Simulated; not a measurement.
The relaxed structure here is a generated cell of InAgTe2: the first start was made by a random draw of sites in a space group, and the end was not matched to a known phase here, so it may be hypothetical.

The end point of a relaxation of InAgTe₂. Calculation: PBEsol (plane waves to 420 eV, PAW, scalar-relativistic).

```xyz
8
Lattice="6.0992 0.0000 0.0000 -3.0496 5.2821 0.0000 0.0000 0.0000 7.9050" Properties=species:S:1:pos:R:3 pbc="T T T"
Ag     0.0000     0.0000     1.5778
Ag     0.0000     0.0000     6.8621
In     0.0000     3.5214     3.4241
In     3.0496     1.7607     3.4241
Te     3.0496     0.0000     0.4613
Te    -1.5248     2.6410     0.4613
Te     1.5248     2.6410     0.4613
Te     0.0000     0.0000     4.2333
```

Q: Determine the symmetry and give the standard cell with its independent sites.

A: Space group P6mm (No. 183); a = b = 6.099 Å, c = 7.905 Å, α = β = 90.00°, γ = 120.00°

| atom | site | symmetry | x | y | z |
|---|---|---|---|---|---|
| Ag | 1a | 6mm | 0.0000 | 0.0000 | 0.1996 |
| Ag | 1a | 6mm | 0.0000 | 0.0000 | 0.8681 |
| In | 2b | 3m. | 0.3333 | 0.6667 | 0.4332 |
| Te | 3c | 2mm | 0.5000 | 0.5000 | 0.0584 |
| Te | 1a | 6mm | 0.0000 | 0.0000 | 0.5355 |

Q: Give the shortest distances between elements (the closest pairs, up to four, under 3.6 Å).

A: Ag–Ag 2.62 Å; Ag–Te 2.63 Å; Te–Te 3.05 Å; In–Te 3.45 Å.

| Item | Value |
|---|---|
| Volume per atom | 31.83 Å³ |
| Band gap | zero (metallic) |
| Density of states at the Fermi level | about 0.42 states/eV/atom (0.05 eV Fermi–Dirac broadening, 9×9×6 k-mesh) |

No spin polarisation in the result.

The run could not lose the symmetry of its start: the end is stationary, and may be a saddle point rather than a minimum.
